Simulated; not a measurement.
**RaSe in the CrB-type structure**

Method: PBEsol, scalar-relativistic; no spin polarisation; PAW, 600 eV, 6×6×6 k-mesh, Gaussian smearing of 0.05 eV. The datasets are the program's generated set soft_2.

```
CELL_PARAMETERS angstrom
2.15105 -6.25487 0.00000
2.15105 6.25487 0.00000
0.00000 0.00000 5.21406
ATOMIC_POSITIONS crystal
Ra 0.88189 0.11811 0.25000
Ra 0.11811 0.88189 0.75000
Se 0.61908 0.38092 0.25000
Se 0.38092 0.61908 0.75000
```

This is a trial structure: the heavier alkaline earths' oxides and chalcogenides take the rock-salt structure.

The cell is relaxed to zero pressure at this level.

```json
{
  "Space group": "Cmcm (No. 63)",
  "Volume": "35.08 Å³/atom",
  "Band gap": "1.89 eV",
  "Smallest direct gap": "1.98 eV",
  "Pressure derivative B0′": "6.2"
}
```

(1) Fill in the bulk modulus (Birch–Murnaghan) (PBEsol).

(2) Estimate the formation energy from the elements (0 K, uncorrected) at this level of theory (PBEsol).

Answers:

(1) 34 GPa.

(2) -1.82 eV/atom.

Formal charges Ra²⁺, Se²⁻ balance and leave closed shells on every ion, so a band insulator is expected, and the gap is 1.89 eV.

Semilocal functionals underestimate band gaps, commonly by a third or more. These numbers lack spin–orbit coupling.

Wall times with 4 atoms in the input, where recorded: PBEsol fixed-volume relaxation (4 runs), 19 to 28 s each; PBEsol single point, 26 s. They ran on 4 threads of Intel Xeon 6975P-C (Granite Rapids). This isn't a like-for-like benchmark. The hosts were shared, so the times are rough. The program was a development build.
